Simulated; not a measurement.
EuPd in space group Cmcm (No. 63; Eu on 4c, Pd on 4c), DFT-PBE with PAW potentials, all energies at zero smearing, with the estimated change up to a 700 eV cutoff added, with one set of potentials and settings (totals compare only within such a set). Cell of 4 atoms (2 Eu, 2 Pd): -31481.542 eV.

```csv
element,reference phase,E (eV/atom)
Eu,"Cmcm, 2 atoms in the cell, spin-polarised",-8766.4964
Pd,"Fm-3m, 1 atoms in the cell",-6972.8544
```

Formation energy per atom, worked out: (-31481.542 − 2×(-8766.4964) − 2×(-6972.8544))/4 = -0.710 eV/atom (-69 kJ per mol of atoms), at 0 K, without zero-point energy or fitted corrections.

The workflow started from a Materials Project entry (that database holds measured and hypothetical structures alike); the Crystallography Open Database copy checked does not list it. Its standing as an ambient phase is unchecked. The cell was relaxed with PBE under the symmetry of its start; whether a distortion lowers the energy is not shown. The final state is ferromagnetic, chosen from 4 collinear starts compared on coarse meshes (ties went to the first, and starts can fall back to one state), not a proven ground state. Caveat: open 4f shells can settle in a state that is not the lowest. No Hubbard U is applied. The references are the lowest solids computed at this level, not always the standard phases. Spin–orbit coupling is left out wherever it is not named.

Potentials: the later of the program's two PAW sets.
